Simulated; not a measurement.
The relaxed structure here is a generated cell of CdS: the first start was made by a random draw of sites in a space group, and the end was not matched to a known phase here, so it may be hypothetical. Known forms of CdS include space group No. 186, 216.

A relaxed structure of CdS. Space group P4/mmm (No. 123). Computed with r2SCAN (plane waves to 500 eV, PAW, scalar-relativistic).

Space group P4/mmm (No. 123); a = 4.0826 Å, b = 4.0826 Å, c = 6.3888 Å, α = 90.00°, β = 90.00°, γ = 90.00°

```
atom  site  symmetry       x       y       z
----  ----  --------  ------  ------  ------
Cd      2h       4mm  0.5000  0.5000  0.2069
S       2e      mmm.  0.0000  0.5000  0.5000
```

| Item | Result |
|---|---|
| Volume per atom | 26.62 Å³ |
| Density | 4.51 g/cm³ |
| Band gap | zero (metallic) |
| Density of states at the Fermi level | about 0.34 states/eV/atom (0.05 eV Fermi–Dirac broadening, 11×11×8 k-mesh) |
| Shortest distances | Cd–Cd 2.64 Å; Cd–S 2.77 Å; S–S 2.89 Å |
| k-mesh | 11×11×8 |

Band energies at high-symmetry points (eV from the Fermi level; labels of this space group; no spin-orbit coupling), from −5 eV up to 4.0 eV:

```json
[
 {"point": "Γ", "energies": "-4.15 -4.15 -3.59 -0.99 0.77 0.77 3.09"},
 {"point": "X", "energies": "-3.90 -3.62 -3.10 -2.71 -2.05 -2.01 -1.81 1.34 3.82"},
 {"point": "M", "energies": "-2.82 -2.82 -0.92 0.53 1.46 2.02 2.46 2.46"},
 {"point": "Z", "energies": "-4.01 -4.01 -1.38 -1.00 0.72 0.81 0.81"},
 {"point": "R", "energies": "-4.65 -3.54 -3.36 -2.54 -2.05 -1.99 -0.61 2.99 3.28"},
 {"point": "A", "energies": "-3.18 -3.18 -2.06 1.46 2.03"}
]
```

No spin polarisation in the result.

The run could not lose the symmetry of its start, so the end can be a saddle point.
